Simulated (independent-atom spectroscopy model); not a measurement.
Calculated: angle-resolved photoelectron peak ratio of a uniform film on a substrate, with effective attenuation lengths from TPP-2M inelastic mean free paths (nominal band gaps) corrected for elastic scattering by the single-scattering albedo, Dirac-Hartree-Slater cross sections, magic-angle geometry in the dipole approximation. Angles are from the surface normal. Film InSb (5.69 g/cm³) on Si (2.33 g/cm³), photon energy 1486.7 eV, peaks Sb 3d5/2 (film) and Si 2s (substrate).

Attenuation lengths: 1.92 nm for the film peak in the film, 2.54 nm for the substrate peak in the film and 2.75 nm in the substrate.

Question: The model is R = R∞·[1 − exp(−d/(L_f cos θ))]/exp(−d/(L_s cos θ)), with L_f and L_s the lengths of the film and substrate peaks in the film, and R∞ = 3.409 the ratio of the two bulk signals. How thick is the film?

```csv
emission angle (°),film/substrate ratio
0,4.21
10,4.29
20,4.57
30,5.10
40,6.06
45,6.81
50,7.86
55,9.42
```

Answer: d = 1.8 nm. At normal emission 1 − exp(−d/L_f) = 0.608 and exp(−d/L_s) = 0.493, which gives R ≈ 4.21.
